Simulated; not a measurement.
SbO2 (space group C2/c)

```yaml
crystal:
  lattice:
    - [5.97415, -2.41386, 0.00000]
    - [5.97415, 2.41386, 0.00000]
    - [-1.41515, 0.00000, 5.14582]
  atoms:
    - { symbol: Sb, position: [0.27698, 0.72302, 0.75000] }
    - { symbol: Sb, position: [0.72302, 0.27698, 0.25000] }
    - { symbol: Sb, position: [0.00000, 0.50000, 0.00000] }
    - { symbol: Sb, position: [0.50000, 0.00000, 0.50000] }
    - { symbol: O, position: [0.31908, 0.49389, 0.03168] }
    - { symbol: O, position: [0.68092, 0.50611, 0.96832] }
    - { symbol: O, position: [0.50611, 0.68092, 0.46832] }
    - { symbol: O, position: [0.49389, 0.31908, 0.53168] }
    - { symbol: O, position: [0.75340, 0.87040, 0.83429] }
    - { symbol: O, position: [0.24660, 0.12960, 0.16571] }
    - { symbol: O, position: [0.12960, 0.24660, 0.66571] }
    - { symbol: O, position: [0.87040, 0.75340, 0.33429] }
```

A phonon eigenvector at Γ is frozen into this cell: atom i moves by Q times the vector below, so Q is the largest atomic displacement, in Å. The cell is held.

```tsv
atom	x	y	z
Sb1	0.000	0.145	0.000
Sb2	0.000	0.145	0.000
Sb3	0.130	0.028	0.031
Sb4	-0.130	0.028	-0.031
O5	-0.290	-0.746	-0.599
O6	-0.290	-0.746	-0.599
O7	0.290	-0.746	0.599
O8	0.290	-0.746	0.599
O9	-0.379	0.086	0.064
O10	-0.379	0.086	0.064
O11	0.379	0.086	-0.064
O12	0.379	0.086	-0.064
```

All values below come from LDA (plane waves to 420 eV, PAW, scalar-relativistic). k mesh 6×6×5 (Γ-centred), Fermi-Dirac smearing 0.05 eV. The energy includes the smearing's −TS. SbO2 was relaxed with its symmetry unable to fall. Spin-orbit coupling is left out, though Sb is heavy. This is one of several known forms of SbO2; the measured ambient cells at hand have space group No. 33. ΔE is measured from the undisplaced structure.

Question: What ΔE (meV/cell) and −dE/dQ from forces (eV/Å) does the calculation give at Q (Å) = -0.150, -0.060, -0.030, 0.030, 0.060?

Answer: 
```csv
Q (Å),ΔE (meV/cell),−dE/dQ from forces (eV/Å)
-0.150,388,5.187
-0.060,62,2.068
-0.030,16,1.034
0.030,16,-1.034
0.060,62,-2.068
```

(A displaced cell: forces are minus the slopes of the energy, force constants its curvatures, and phonons follow from these.)
